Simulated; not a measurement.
An unnamed-code run. Input:

Unnamed-code input:
```yaml
crystal:
  lattice:
    - [1.5925870306, 0.9194805508, 7.4390669431]
    - [-1.5925870306, 0.9194805508, 7.4390669431]
    - [0.0, -1.8389611016, 7.4390669431]
  atoms:
    - { symbol: Mo, position: [0.0002159303, 0.0002159303, 0.0002159303] }
    - { symbol: S, position: [0.5968667066, 0.5968667066, 0.5968667066] }
    - { symbol: S, position: [0.7368973631, 0.7368973631, 0.7368973631] }
kpoints:
  mp_grid: { grid: [10, 10, 10] }
basis: { xc_grid: 2 }
hamiltonian:
  xc: pbe
  pseudopotentials: { kind: paw }
scf:
  occupations: { method: gaussian, width: 0.01 }
relax:
  f_tol: 0.01
  max_steps: 60
  cell: { stress_tol: 0.008 }
output: { eigenvalues: true }
```

Output (shortened):

```
Relaxation: its limit of steps is 60 (relax.max_steps)
basis.fft_grid_basis auto: the FFT boxes are laid along the combinations [[1, 0, -1], [0, 1, -1], [0, 0, 1]] of the cell's own vectors, 3.185, 3.185 and 7.663 …
Pseudopotentials: kind: paw
Pseudopotential: Mo, paw, valence charge 14
Pseudopotential: S, paw, valence charge 6
Functional definition: PBE
Crystal: 3 atoms, lattice volume = 65.361 Å³
Basis set: ecut = 420 eV, 1291 PW (Γ), FFT grids on a1−a3, a2−a3, a3, exchange–correlation on 48×48×108 points (8 copies of the dense FFT grid, shifted against one another)
Bands: 17, of which v1, the nominal top of the filled ones, is band 13 counted from 1 (12 counted from 0)
Symmetry: 6 space group operations
Space group: R3m (ITA 160), of the structure as read, at distance tolerance 4.0e-5 Å
k-points: 116 of 1000 (time reversal used)
Initial wavefunctions: pseudopotential atomic-orbital guess
Eigensolver: davidson
Functional: x = pbe(κ = 0.804, μ = 0.2195149727645171), c = pbe(β = 0.06672455060314922)
SCF iter   1: F=—  HF=-6762.813186 eV  |F-HF|=—  |Δ(HF+E_count)|=         —  Δρ=4.89e-3  dr2=5.10e-3  ethr=1.77e-3  ⟨swp⟩=6.5  Hψ=11265  notcnv=0
all-band conjugate gradients solve this SCF's bands
preconditioner: auto → none
SCF iter   2: F=—  HF=-6762.819302 eV  |F-HF|=—  |Δ(HF+E_count)|=   6.12e-3  Δρ=3.22e-3  dr2=8.51e-3  ethr=1.96e-5  ⟨swp⟩=3.4  Hψ=5058  notcnv=0
SCF iter   3: F=—  HF=-6762.820445 eV  |F-HF|=—  |Δ(HF+E_count)|=   1.14e-3  Δρ=2.62e-3  dr2=8.32e-3  ethr=1.96e-5  ⟨swp⟩=2.9  Hψ=3505  notcnv=0
SCF iter   4: F=—  HF=-6762.820011 eV  |F-HF|=—  |Δ(HF+E_count)|=   4.34e-4  Δρ=1.29e-3  dr2=3.79e-4  ethr=1.96e-5  ⟨swp⟩=2.1  Hψ=2782  notcnv=0
SCF iter   5: F=—  HF=-6762.820573 eV  |F-HF|=—  |Δ(HF+E_count)|=   5.62e-4  Δρ=1.66e-4  dr2=1.14e-5  ethr=1.46e-6  ⟨swp⟩=2.0  Hψ=3292  notcnv=0
SCF iter   6: F=—  HF=-6762.820537 eV  |F-HF|=—  |Δ(HF+E_count)|=   3.59e-5  Δρ=8.50e-5  dr2=1.96e-5  ethr=4.37e-8  ⟨swp⟩=2.5  Hψ=3617  notcnv=0
SCF iter   7: F=—  HF=-6762.820534 eV  |F-HF|=—  |Δ(HF+E_count)|=   2.45e-6  Δρ=2.05e-5  dr2=8.06e-7  ethr=4.37e-8  ⟨swp⟩=2.2  Hψ=2563  notcnv=0
SCF iter   8: F=-6762.820534 eV  HF=-6762.820534 eV  |F-HF|=2.94e-8  |Δ(HF+E_count)|=   3.05e-8  Δρ=6.27e-6  dr2=6.11e-8  ethr=3.85e-10  ⟨swp⟩=3.9  Hψ=8850  notcnv=0
SCF 1 converged in 8 iterations: F = -6762.820534 eV  dr2 = 6.11e-8
relax step   1: F+E_penalty+E_count = -6762.82053433 eV  Δ(F+E_penalty+E_count) = +0.000e0 eV  max|allowed force component| = 1.813e-4 eV/Å  Δτ_max = 0.0000 Å  P = -0.005 GPa  Ω = 65.361 Å³  (8 SCF iters, dr2 threshold 1.00e-7 eV, accepted)
Crystal: 3 atoms, lattice volume = 65.361 Å³
Initial density: handed on by an earlier stage of this run
Initial wavefunctions: pseudopotential atomic-orbital guess (no wavefunctions were taken with the density)
iter 1 solved again at ethr=6.30e-7 eV; its pass at ethr=3.10e-3 eV (dr2=1.64e-4 eV) is discarded
SCF iter   1: F=—  HF=-6762.820582 eV  |F-HF|=—  |Δ(HF+E_count)|=         —  Δρ=6.19e-6  dr2=4.85e-8  ethr=6.30e-7  ⟨swp⟩=3.3  Hψ=17448  notcnv=0
preconditioner: auto → none
SCF iter   2: F=—  HF=-6762.820534 eV  |F-HF|=—  |Δ(HF+E_count)|=   4.71e-5  Δρ=8.94e-6  dr2=1.57e-7  ethr=1.87e-10  ⟨swp⟩=3.2  Hψ=4788  notcnv=0
SCF iter   3: F=—  HF=-6762.820534 eV  |F-HF|=—  |Δ(HF+E_count)|=   1.69e-8  Δρ=3.57e-6  dr2=1.69e-8  ethr=1.87e-10  ⟨swp⟩=2.0  Hψ=2794  notcnv=0
SCF iter   4: F=—  HF=-6762.820534 eV  |F-HF|=—  |Δ(HF+E_count)|=  9.81e-10  Δρ=1.26e-6  dr2=6.93e-10  ethr=6.52e-11  ⟨swp⟩=2.0  Hψ=2396  notcnv=0
SCF iter   5: F=—  HF=-6762.820534 eV  |F-HF|=—  |Δ(HF+E_count)|=   1.64e-9  Δρ=8.63e-7  dr2=2.36e-9  ethr=2.67e-12  ⟨swp⟩=2.1  Hψ=3151  notcnv=0
SCF iter   6: F=—  HF=-6762.820534 eV  |F-HF|=—  |Δ(HF+E_count)|=  2.98e-10  Δρ=1.18e-7  dr2=2.06e-11  ethr=2.67e-12  ⟨swp⟩=2.0  Hψ=2718  notcnv=0
SCF iter   7: F=-6762.820534 eV  HF=-6762.820534 eV  |F-HF|=3.64e-12  |Δ(HF+E_count)|=    0.00e0  Δρ=3.34e-8  dr2=6.03e-13  ethr=1.00e-12  ⟨swp⟩=5.0  Hψ=10049  notcnv=0
SCF 2 converged in 7 iterations: F = -6762.820534 eV  dr2 = 6.03e-13
relax step   2: F+E_penalty+E_count = -6762.82053437 eV  Δ(F+E_penalty+E_count) = -4.077e-8 eV  max|allowed force component| = 1.894e-4 eV/Å  Δτ_max = 0.0000 Å  P = -0.004 GPa  Ω = 65.361 Å³  stress off target by 7.11e-3 GPa  SCF on the basis re-selected at this cell (its energy is not comparable with the rows above)  (7 SCF iters)
basis re-selected at this cell: Δ(F+E_penalty+E_count) = -4.077e-8 eV, ΔP = +0.000 GPa vs the last step
the relaxation is at rest under the 6 symmetry operations that the run kept from its start: a minimum is not shown …
SCF converged after 7 iterations
Free energy (F): -6762.820534 eV
Harris-Foulkes:  -6762.820534 eV  (|F-HF|=3.64e-12)
Internal energy: -6762.820534 eV  (E = F + TS)
E sigma→0 (E₀):  -6762.820534 eV
Fermi energy:    8.313783 eV
--- Per-component energies (eV) ---
  E_band       = -231.282679
  E_kinetic    = 654.892968
  E_local      = -2939.138199  (includes V_loc(G=0)·N_el)
  E_nonlocal   = 199.064535
  E_hartree    = 1205.761636
  E_xc         = -378.046097
  E_vxc        = -404.357604  (∫ρ·V_xc dr)
  E_paw        = -4401.470322  (= ΣΔE_a)
  E_vpaw       = -153.267680  (= ΣTr[D̂ρ^β])
  E_aug_tail   = 0.000043  (compensation charges beyond the density's cutoff)
  E_ewald      = -1103.885099
  E_smearing   =  0.000000  (= −TS)
  E_closure    = 0.000000  (closes the sum)
  Σ components = -6762.820534   (vs F -6762.820534, Δ=0.00e0)
  [band-id]    e_kinetic+e_local+e_nonlocal+2·e_hartree+e_vxc+e_vpaw+e_augmentation_tail = -231.282665   (vs E_band -231.282679, Δ=1.40e-5)
--- Forces (eV/Å), atoms counted from 1 ---
  atom   1  Mo     0.00000000     0.00000000    -0.00004952
  atom   2  S      0.00000000     0.00000000    -0.00013975
  atom   3  S      0.00000000     0.00000000     0.00018941
  max |Σ_I F_I| component: 1.39e-7 eV/Å
--- Stress (GPa, compression-positive) ---
       -0.007108       0.000000       0.000000
        0.000000      -0.007108       0.000000
        0.000000       0.000000       0.002050
  P = ⅓ Tr σ = -0.0041 GPa (-0.041 kbar)
  The stress holds the Pulay correction. Without it, at fixed plane waves, as pw.x and ABINIT print it: P = -0.0186 GPa
  The stress includes an estimate of the error left by incomplete SCF convergence (largest component 0.0000 GPa).
--- Band table (eV; the first three rows and the last of 116) ---
  k-point 0: bands = ["-53.5539", "-27.6884", "-27.4842", "-27.4842", "-6.7656", "-5.4349", "1.6472", "4.7115", "4.7115", "5.8142", "5.8142", "5.8449", "7.1395", "10.0699", "10.0699", "10.3247", "10.3247"]
  k-point 1: bands = ["-53.5504", "-27.6814", "-27.5203", "-27.4924", "-6.6194", "-5.3762", "1.8146", "4.3933", "4.8639", "5.0468", "5.5869", "6.3532", "7.1027", "9.8958", "9.9296", "10.1643", "10.3185"]
  k-point 2: bands = ["-53.5411", "-27.6629", "-27.6136", "-27.5138", "-6.2141", "-5.2137", "2.1912", "3.7438", "4.2162", "5.0947", "5.2740", "6.2942", "6.8233", "9.3881", "9.8283", "10.0661", "10.8324"]
  k-point 115: bands = ["-53.5539", "-27.6884", "-27.4842", "-27.4842", "-6.7471", "-5.4689", "1.8069", "4.7108", "4.7108", "5.2844", "5.8154", "5.8154", "7.5222", "10.0755", "10.0755", "10.3167", "10.3167"]
  band table: 17 of 17 bands, residual norms ≤ 1.0e-3 eV
--- Relaxed structure (1 steps of the walk, 1 accepted, 1 SCFs on fresh bases) ---
  F+E_penalty+E_count = -6762.82053437 eV   max|allowed force component| = 1.894e-4 eV/Å   (the final SCF, on the basis selected at the relaxed cell)
to start a new deck from the relaxed geometry:
  cell:  # Å, volume = 65.3605 Å³
    - [1.592587030578508, 0.9194805508124089, 7.4390669431]
    - [-1.592587030578508, 0.9194805508124089, 7.4390669431]
    - [0.0, -1.8389611016248166, 7.4390669431]
  atoms:
    - { symbol: Mo, position: [0.0002159303, 0.0002159303, 0.00021593029999999997] }
    - { symbol: S, position: [0.5968667066, 0.5968667066, 0.5968667065999999] }
    - { symbol: S, position: [0.7368973631, 0.7368973631, 0.7368973631] }
```

Cost: roughly 24 core-seconds on shared cores.

Symmetry was held in the PBE relaxation. The run is not spin-polarised. A crystal of weakly bound layers computed without a dispersion correction: the cell and the soft elastic constants depend strongly on that. Spin–orbit coupling is left out wherever it is not named.

Potentials: the later of the program's two PAW sets.

The unnamed code is a plane-wave DFT program.
